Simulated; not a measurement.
Unnamed-code input:

Unnamed-code input:
```yaml
crystal:
  lattice:
    - [5.2109622353, 0.0, 0.0]
    - [0.0, 5.3809579849, 0.0]
    - [0.0, 0.0, 5.5081161093]
  atoms:
    - { symbol: Hf, position: [0.6735058738, 0.9912804917, 0.75] }
    - { symbol: Hf, position: [0.3264941262, 0.0087195083, 0.25] }
    - { symbol: Hf, position: [0.3264941262, 0.4912804917, 0.75] }
    - { symbol: Hf, position: [0.6735058738, 0.5087195083, 0.25] }
    - { symbol: F, position: [0.9618930288, 0.6650137363, 0.75] }
    - { symbol: F, position: [0.0381069712, 0.3349862637, 0.25] }
    - { symbol: F, position: [0.0381069712, 0.1650137363, 0.75] }
    - { symbol: F, position: [0.9618930288, 0.8349862637, 0.25] }
    - { symbol: N, position: [0.4779882979, 0.75, 0.0] }
    - { symbol: N, position: [0.5220117021, 0.25, 0.5] }
    - { symbol: N, position: [0.5220117021, 0.25, 0.0] }
    - { symbol: N, position: [0.4779882979, 0.75, 0.5] }
kpoints:
  mp_grid: { grid: [6, 5, 5] }
basis: { xc_grid: 2 }
hamiltonian:
  xc: pbe
  pseudopotentials: { paw: { folder: ./paw }, kind: paw }
scf:
  occupations: { method: gaussian, width: 0.01 }
relax:
  f_tol: 0.01
  max_steps: 60
  cell: { stress_tol: 0.015 }
output: { eigenvalues: true }
```

Output (shortened):

```
Relaxation: its limit of steps is 60 (relax.max_steps)
Pseudopotentials: kind: paw
Pseudopotential: Hf, paw, valence charge 26
Pseudopotential: F, paw, valence charge 7
Pseudopotential: N, paw, valence charge 5
Functional definition: PBE
Crystal: 12 atoms, lattice volume = 154.447 Å³
Basis set: ecut = 420 eV, 3007 PW (Γ), exchange–correlation on 72×72×80 points (8 copies of the dense FFT grid, shifted against one another)
Bands: 92, of which v1, the nominal top of the filled ones, is band 76 counted from 1 (75 counted from 0)
Symmetry: 8 space group operations
Space group: Pbcm (ITA 57), of the structure as read, at distance tolerance 5.4e-5 Å
k-points: 36 of 150
Initial density: superposition of atomic densities (chi_scale 0.1, normalization cell, long waves kept (reshape's long-wave potential 0.22 eV rms))
Initial wavefunctions: pseudopotential atomic-orbital guess
Eigensolver: davidson
Functional: x = pbe(κ = 0.804, μ = 0.2195149727645171), c = pbe(β = 0.06672455060314922)
all-band conjugate gradients solve this SCF's bands
SCF 1 converged in 13 iterations: F = -67677.605578 eV  dr2 = 2.76e-8
relax step   1: F+E_penalty+E_count = -67677.60557849 eV  Δ(F+E_penalty+E_count) = +0.000e0 eV  max|allowed force component| = 4.895e-4 eV/Å  Δτ_max = 0.0000 Å  P = +0.013 GPa  Ω = 154.447 Å³  (13 SCF iters, dr2 threshold 1.00e-7 eV, accepted)
density extrapolation: transplant  |δρ|_rms = 8.802e-2 e/Å³  SAD shift = 5.826e-4 e/Å³
Crystal: 12 atoms, lattice volume = 154.463 Å³
Initial density: handed on by an earlier stage of this run
Initial wavefunctions: those handed on with the density
SCF 2 converged in 7 iterations: F = -67677.605541 eV  dr2 = 8.50e-11
relax step   2: F+E_penalty+E_count = -67677.60554133 eV  Δ(F+E_penalty+E_count) = +3.717e-5 eV  max|allowed force component| = 6.508e-4 eV/Å  Δτ_max = 0.0001 Å  P = -0.003 GPa  Ω = 154.463 Å³  energy of the carried Pulay correction = -3.736e-5 eV  (7 SCF …
Crystal: 12 atoms, lattice volume = 154.463 Å³
Initial wavefunctions: pseudopotential atomic-orbital guess (no wavefunctions were taken with the density)
SCF 3 converged in 6 iterations: F = -67677.605554 eV  dr2 = 2.26e-12
relax step   3: F+E_penalty+E_count = -67677.60555375 eV  Δ(F+E_penalty+E_count) = -1.242e-5 eV  max|allowed force component| = 6.463e-4 eV/Å  Δτ_max = 0.0000 Å  P = -0.003 GPa  Ω = 154.463 Å³  stress off target by 1.21e-2 GPa  SCF on the basis re-selected at …
SCF converged after 6 iterations
Stability not checked: this state was not tested for a lower state beside it, because too few of the mixer's solves of this state at the end of the SCF gave a …
Free energy (F): -67677.605554 eV
Harris-Foulkes:  -67677.605554 eV  (|F-HF|=1.46e-11)
Internal energy: -67677.605554 eV  (E = F + TS)
E sigma→0 (E₀):  -67677.605554 eV
Fermi energy:    13.502892 eV
--- Per-component energies (eV) ---
  E_band       = -449.941847
  E_kinetic    = 2927.219187
  E_local      = -31444.015495  (includes V_loc(G=0)·N_el)
  E_nonlocal   = 737.697448
  E_hartree    = 14830.604093
  E_xc         = -1610.835521
  E_vxc        = -1714.118138  (∫ρ·V_xc dr)
  E_paw        = -32126.995286  (= ΣΔE_a)
  E_vpaw       = -617.939316  (= ΣTr[D̂ρ^β])
  E_aug_tail   = 0.006317  (compensation charges beyond the density's cutoff)
  E_ewald      = -20991.286296
  E_smearing   =  0.000000  (= −TS)
  E_closure    = 0.000000  (closes the sum)
  Σ components = -67677.605554   (vs F -67677.605554, Δ=0.00e0)
--- Forces (eV/Å), atoms counted from 1 ---
  atom   1  Hf     0.00064633     0.00006955     0.00000000
  atom   2  Hf    -0.00064633    -0.00006955     0.00000000
  atom   3  Hf    -0.00064633     0.00006955     0.00000000
  atom   4  Hf     0.00064633    -0.00006955     0.00000000
  atom   5  F      0.00010507    -0.00003786     0.00000000
  atom   6  F     -0.00010507     0.00003786     0.00000000
  atom   7  F     -0.00010507    -0.00003786     0.00000000
  atom   8  F      0.00010507     0.00003786     0.00000000
  atom   9  N      0.00014269     0.00000000     0.00000000
  atom  10  N     -0.00014269     0.00000000     0.00000000
  atom  11  N     -0.00014269     0.00000000     0.00000000
  atom  12  N      0.00014269     0.00000000     0.00000000
  max |Σ_I F_I| component: 2.60e-18 eV/Å
--- Stress (GPa, compression-positive) ---
       -0.004189       0.000000       0.000000
        0.000000       0.008770       0.000000
        0.000000       0.000000      -0.012101
  P = ⅓ Tr σ = -0.0025 GPa (-0.025 kbar)
  The stress holds the Pulay correction. Without it, at fixed plane waves, as pw.x and ABINIT print it: P = -0.3896 GPa
  The stress includes an estimate of the error left by incomplete SCF convergence (largest component  0.0000 GPa; it does not cover the PAW one-centre terms).
--- Band table (eV; the first three rows and the last of 36) ---
  k-point 0: bands = ["-49.0758", "-49.0581", "-49.0547", "-49.0437", "-18.1363", "-18.0192", "-17.9944", "-17.9940", "-17.9028", "-17.8337", "-17.8074", "-17.7943", "-17.6082", "-17.5948", "-17.5653", "-17.5451", "-11.3793", "-11.1613", "-11.1276", …
  k-point 1: bands = ["-49.0741", "-49.0598", "-49.0536", "-49.0448", "-18.1306", "-18.0494", "-18.0020", "-17.9156", "-17.9032", "-17.8520", "-17.8520", "-17.7409", "-17.6265", "-17.6163", "-17.5632", "-17.5470", "-11.3576", "-11.1814", "-11.1164", …
  k-point 2: bands = ["-49.0697", "-49.0642", "-49.0509", "-49.0475", "-18.1140", "-18.0875", "-17.9565", "-17.9004", "-17.8992", "-17.8853", "-17.8153", "-17.7094", "-17.6847", "-17.6416", "-17.5581", "-17.5520", "-11.3019", "-11.2347", "-11.0871", …
  k-point 35: bands = ["-49.0630", "-49.0583", "-49.0575", "-49.0535", "-18.0933", "-18.0890", "-18.0737", "-18.0726", "-17.7575", "-17.7300", "-17.7126", "-17.6850", "-17.6760", "-17.6622", "-17.6406", "-17.6286", "-11.2061", "-11.1560", "-11.1495", …
  band table: 92 of 92 bands, residual norms ≤ 1.0e-3 eV
--- Relaxed structure (2 steps of the walk, 2 accepted, 1 SCFs on fresh bases) ---
  F+E_penalty+E_count = -67677.60555375 eV   max|allowed force component| = 6.463e-4 eV/Å   (the final SCF, on the basis selected at the relaxed cell)
to start a new deck from the relaxed geometry:
  cell:  # Å, volume = 154.4626 Å³
    - [5.210965898430208, 0.0, 0.0]
    - [0.0, 5.380919304038824, 0.0]
    - [0.0, 0.0, 5.508694718695731]
  atoms:
    - { symbol: Hf, position: [0.6734956910450263, 0.9912756984977958, 0.7499999999999999] }
    - { symbol: Hf, position: [0.3265043089549737, 0.008724301502204197, 0.25] }
    - { symbol: Hf, position: [0.3265043089549737, 0.4912756984977958, 0.7499999999999999] }
    - { symbol: Hf, position: [0.6734956910450263, 0.5087243015022042, 0.25] }
    - { symbol: F, position: [0.9618965994056694, 0.6650027314797885, 0.7499999999999999] }
    - { symbol: F, position: [0.038103400594330726, 0.33499726852021156, 0.25] }
    - { symbol: F, position: [0.038103400594330726, 0.16500273147978844, 0.7499999999999999] }
    - { symbol: F, position: [0.9618965994056694, 0.8349972685202115, 0.25] }
    - { symbol: N, position: [0.4779820248603014, 0.75, 0.0] }
    - { symbol: N, position: [0.5220179751396987, 0.25, 0.5] }
    - { symbol: N, position: [0.5220179751396987, 0.25, 0.0] }
    - { symbol: N, position: [0.4779820248603014, 0.75, 0.5] }
```

Cost: around 4 core-minutes (rough) on shared cores.

The start of the workflow was typed in or built on a structure type; neither database checked (COD, Materials Project) lists it. Its standing as an ambient phase is unchecked. The cell was relaxed with PBE under the symmetry of its start; its stability against distortions is not shown here. The run is not spin-polarised. Spin–orbit coupling is left out wherever it is not named.

Potentials: the earlier of the program's two PAW sets.

The unnamed code is a plane-wave DFT program.
